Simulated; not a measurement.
# Computed properties of TiGeO3

TiGeO$_{3}$:
```
CELL_PARAMETERS angstrom
      3.71553     0.00000     0.00000
      0.00000     3.71553     0.00000
      0.00000     0.00000     4.48409
ATOMIC_POSITIONS crystal
  Ti 0.50000 0.50000 0.48101
  Ge 0.00000 0.00000 0.08275
  O  0.50000 0.50000 0.85989
  O  0.50000 0.00000 0.34117
  O  0.00000 0.50000 0.34117
```

Space group P4mm (No. 99); conventional cell a = b = 3.716 Å, c = 4.484 Å, α = β = γ = 90.00°.

Method: DFT-PBEsol with PAW potentials. Structure relaxed to zero pressure with the same functional. Other levels are named where they apply.

### Cell and energy

```yaml
volume_per_atom: 12.38 Å³
density: 4.52 g/cm³
Formation energy from the elements (no fitted shifts): -2.20 eV/atom
```

### Electronic structure

```yaml
band_gap: 1.55 eV (indirect)
valence_band_maximum: at X
conduction_band_minimum: at Γ
smallest_direct_gap_on_the_standard_path: 2.63 eV
electron_effective_mass: 0.79 along x (mₑ)
hole_effective_mass: 0.43, 0.58, 1.1 mₑ (principal values)
```

### Magnetism

```yaml
magnetic_order: non-magnetic (starting moments vanished)
```

### Mechanics

```yaml
Bulk modulus (Birch–Murnaghan fit): 62.0 GPa
Pressure derivative B′: 7.9
```

### Dielectric response

```yaml
Electronic dielectric constant ε∞ (DFPT): 6.33 (xx = yy), 6.21 (zz)
Born charges (a third of the trace): Ti +4.82, Ge +3.41, O -2.92 to -2.40 e
```

### Phonons

```yaml
Highest zone-centre frequency (without LO–TO term): 822 cm⁻¹
zone_centre_stability: unstable, softest mode 108i cm⁻¹
```

The start of the workflow was typed in or built on a structure type; neither database checked (COD, Materials Project) lists it. Whether it is the stable phase at ambient conditions was not checked. The cell was relaxed with PBEsol under the symmetry of its start. The workflow began spin-polarised and lost its moments. The references are the lowest solids computed at this level, not always the standard phases (solids in place of the gases). Spin–orbit coupling is left out wherever it is not named.

Potentials: the earlier of the program's two PAW sets. The files were generated under PBE; for other functionals the program regenerates the frozen cores, and for LDA and PBEsol the local potential too.
